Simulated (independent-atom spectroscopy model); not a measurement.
LaBiS₂O: X-ray fluorescence

Material: LaBiS₂O, density 6.099 g/cm³ (from a DFT-relaxed cell). Simulated primary fluorescence of a thick homogeneous sample (Sherman equation, xraylib cascade cross sections); no secondary enhancement or detector response. Only a fixed set of main lines is modelled (Kα, Kβ; from Sc Lℓ, Lη, Lα, Lβ1-4,6,15, Lγ1-3; from Gd Mα and Mβ, which are rough), and Siegbahn partners within 80 eV are merged at their weighted mean. Lines under 1 keV or 0.3 % are left out.

Conditions: 20.216 keV photons, incidence 90°, take-off 30° from the surface.

```tsv
energy (keV)	assignment	relative intensity	depth (μm)
2.422	Bi Mα1,2	2.3	0.81
2.525	Bi Mβ	1.1	0.69
4.649	La Lα1,2	1.4	1.3
5.042	La Lβ1	1.0	1.6
5.143	La Lβ3	0.40	1.6
5.384	La Lβ2,15	0.33	1.8
9.419	Bi Lℓ	4.4	4.4
10.731	Bi Lα2	11.1	5.8
10.839	Bi Lα1	100.0	5.9
11.712	Bi Lη	2.0	6.9
12.480	Bi Lβ6	2.0	7.9
12.691	Bi Lβ4	7.9	8.1
12.976	Bi Lβ2,15	30.9	8.5
13.024	Bi Lβ1	92.0	8.5
13.211	Bi Lβ3	9.2	8.8
15.248	Bi Lγ1	17.6	7.9
15.582	Bi Lγ2	2.1	8.2
15.709	Bi Lγ3	2.5	8.3
```

The depth is the 1/e sampling depth of each line in this geometry.

No peak is listed for S, O: its lines are not excited, lie outside the range or fall under the cut.
